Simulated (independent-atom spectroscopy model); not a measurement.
# MoH₂Cl₂O₃: microprobe k-ratios

Material: MoH₂Cl₂O₃, density 2.902 g/cm³ (from a cell in the Crystallography Open Database). k-ratios are calculated against notional pure-element standards by Monte Carlo with 8000 tracks; absorption is included, secondary fluorescence is not, and H to Be give no line. Absorption of lines under 1 keV comes from tables that are poor there, so their k-ratios are uncertain by tens of per cent; lines near an edge of the matrix are ill-defined too.

Input settings:

```yaml
task: "epma"
elements: ["Mo", "H", "Cl", "O"]
counts: [1, 2, 2, 3]
density: 2.902   # g/cm^3
beam_energy: 5.0   # keV
take_off_angle: 40   # deg
```

Beam 5 keV at normal incidence, take-off angle 40°.

```
 line  mass share (%)  k-ratio  k / mass fraction  escaping fraction  mean depth (nm)
Mo Lα            44.2    0.351               0.79               0.98               68
Cl Kα            32.7    0.328               1.00               0.97               63
 O Kα            22.1    0.175               0.79               0.61              100
```

Run: 0.20 s of CPU time on 1 thread of Intel(R) Xeon(R) Processor @ 2.60GHz (shared host), peak memory 0.87 GiB. The time includes the standards where they had not yet been cached.
